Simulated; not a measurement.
TaN in space group P6/mmm (No. 191; Ta on 1a, Ta on 2d, N on 3f) at seven volumes, LDA (plane waves, PAW), shape and atoms relaxed at each. One row is withheld.

| V (Å³/atom) | P (GPa) |
|---|---|
| 10.126 | ? |
| 10.460 | 22.01 |
| 10.794 | 10.15 |
| 11.128 | -0.01 |
| 11.462 | -8.72 |
| 11.796 | -16.16 |
| 12.130 | -22.52 |

### Question
Fit the shown pressures and predict the withheld one.

### Answer
P = (3/2)B₀(x^(7/2) − x^(5/2))[1 + (3/4)(B′ − 4)(x − 1)] with x = (V₀/V)^(2/3). Least squares on the six rows gives V₀ = 11.127 Å³/atom, B₀ = 313 GPa, B′ = 4.18. At V = 10.126, x = 1.0649 and P = 35.95 GPa. The run itself gave 35.92 GPa.

The workflow started from an entry of the Crystallography Open Database (COD), which files this formula under 5 space groups. The cell is an idealised form, of higher symmetry, of hexagonal ε-TaN, the phase usual at ambient conditions. The LDA relaxation kept the symmetry of its start. At this level the idealised P6/mmm cell is dynamically unstable (imaginary phonons), which says nothing against ε-TaN in its true, lower symmetry. The run is not spin-polarised. Spin–orbit coupling is left out wherever it is not named.

Potentials: the later of the program's two PAW sets.
